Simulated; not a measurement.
The relaxed structure here is a generated cell of SnS: the first start was made by placing the elements on the sites of a structure type, and the end was not matched to a known phase here, so it may be hypothetical. Known forms of SnS include space group No. 62.

The end point of a relaxation of SnS. Space group P4₂/mnm (No. 136). All values below come from PBEsol (plane waves to 420 eV, PAW, scalar-relativistic).

```cif
data_S4Sn4
_chemical_formula_sum 'Sn4 S4'
_space_group_name_H-M_alt 'P42/mnm'
_space_group_IT_number 136
_space_group_name_Hall '-P 4n 2n'
_cell_length_a 5.37511
_cell_length_b 5.37511
_cell_length_c 7.53031
_cell_angle_alpha 90.000
_cell_angle_beta 90.000
_cell_angle_gamma 90.000
loop_
_atom_site_label
_atom_site_type_symbol
_atom_site_symmetry_multiplicity
_atom_site_Wyckoff_symbol
_atom_site_fract_x
_atom_site_fract_y
_atom_site_fract_z
_atom_site_occupancy
Sn1 Sn 4 f 0.30533 0.30533 0.00000 1
S1 S 4 d 0.00000 0.50000 0.25000 1
```

```json
{
  "volume_per_atom": "27.20 Å³",
  "band_gap": "no gap (metallic)",
  "Density of states at the Fermi level": "about 0.38 states/eV/atom (0.05 eV Fermi–Dirac broadening, 9×9×6 k-mesh)",
  "shortest_distances": "S–Sn 2.71 Å; Sn–Sn 2.96 Å",
  "k-mesh": "9×9×6"
}
```

Band energies at high-symmetry points (eV from the Fermi level; labels of this space group; no spin-orbit coupling), from −5 eV up to 2.1 eV:

```csv
point,energies
Γ,-4.28 -4.28 -3.60 -3.14 -3.14 -2.78 -1.99 -1.88 -1.88 -0.97 -0.97 -0.36 0.90 1.19 1.97
X,-4.55 -4.55 -3.78 -3.78 -3.46 -3.46 -2.37 -2.37 -2.02 -2.02 -1.40 -1.40 0.64 0.64 2.00 2.00
M,-4.87 -4.87 -3.36 -3.36 -2.72 -2.72 -2.56 -2.56 -1.88 -1.88 -1.62 -1.62 0.91 0.91
Z,-4.51 -4.51 -4.06 -4.06 -2.84 -2.84 -2.73 -2.73 -2.23 -2.23 -0.40 -0.40 -0.32 -0.32
R,-4.33 -4.33 -4.31 -4.31 -3.73 -3.73 -3.55 -3.55 -1.40 -1.40 0.06 0.06 0.80 0.80
A,-4.86 -4.86 -2.49 -2.49 -2.02 -2.02 -1.75 -1.75 -0.53 -0.53 0.01 0.01
```

No spin polarisation in the result.

The run could not lose the symmetry of its start: the end is stationary, and may be a saddle point rather than a minimum.

It was reached from a disturbed copy of a P4₂/mmc (No. 131) cell, against which it lies -0.10 eV/atom.
